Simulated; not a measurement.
SiC (rock salt, Fm-3m), plane-wave PAW PBEsol, all energies at zero smearing, with the estimated change up to a 700 eV cutoff added, with one set of potentials and settings (totals compare only within such a set). Cell of 2 atoms (1 Si, 1 C): -867.402 eV.

| element | reference phase | E (eV/atom) |
|---|---|---|
| Si | Fd-3m, 2 atoms in the cell | -621.4938 |
| C | P6_3/mmc, 4 atoms in the cell | -246.6953 |

Formation energy per atom, worked out: (-867.402 − 1×(-621.4938) − 1×(-246.6953))/2 = 0.394 eV/atom (38 kJ per mol of atoms), at 0 K, without zero-point energy or fitted corrections.

This is a known high-pressure phase of the composition, computed here at zero pressure and temperature. Symmetry was held in the PBEsol relaxation; whether a distortion lowers the energy is not shown. Its formation energy is positive at this level, so the cell may be metastable or incomplete. The references are the lowest solids computed at this level, not always the standard phases.

Potentials: the earlier of the program's two PAW sets. The files were generated under PBE; for other functionals the program regenerates the frozen cores, and for LDA and PBEsol the local potential too.
